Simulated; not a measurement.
# What DFT gives for HfZn₂

```
Zn Hf
1.0
     2.61752    4.54653   -0.01875
    -2.54077    4.50221    0.02364
    -0.06872    0.00458    8.40366
Zn Hf
8 4
Direct
  0.99738 0.99991 0.00121
  0.02193 0.99805 0.49364
  0.82351 0.82890 0.25293
  0.16326 0.68081 0.75141
  0.36397 0.80090 0.25095
  0.17959 0.14412 0.74786
  0.82863 0.34849 0.25440
  0.65765 0.17212 0.75697
  0.34674 0.31570 0.06915
  0.64683 0.68619 0.56511
  0.30911 0.33622 0.43796
  0.64375 0.68768 0.95170
```

The numbers come from plane-wave PAW DFT: PBE, no spin polarisation, 420 eV, 4×4×2 (shifted by 0, 0.5, 0.5 steps) k points, fermi-dirac occupations (width 0.1 eV). Nothing was relaxed.

Stress: The pressure is 2.7 GPa (compression positive), so with the atoms held at these fractions the cell would first expand; the forces are large, so a full relaxation may end otherwise. The principal stresses 1.2, 1.7, 5.3 GPa differ, so its shape would change too.
Formation energy: -0.16 eV an atom against the elements' usual phases (free molecules for gases, crystals otherwise, with no correction for O₂ or N₂), so it is bound against them; other compounds may still compete. Relaxing would lower it.
Forces: The largest is on Zn6: 1.53 eV/Å, components (-0.87, 1.23, 0.25). It makes 167° with the line to a nearest neighbour, Zn4 at 2.44 Å, pointing away from it.
Electronic structure: It is a metal, with about 12 states/eV a cell as the mean within 0.25 eV of the Fermi level, mostly Hf d (78 %).

Origin: a cell with some sites substituted, so it need not be a known compound. Caveats: the k mesh is coarse if the cell is a metal; atoms or cell far from equilibrium.

The run behind this (12 atoms in its input) took 2.6 min of wall time on 2 threads (processor not recorded). The program was a development build.
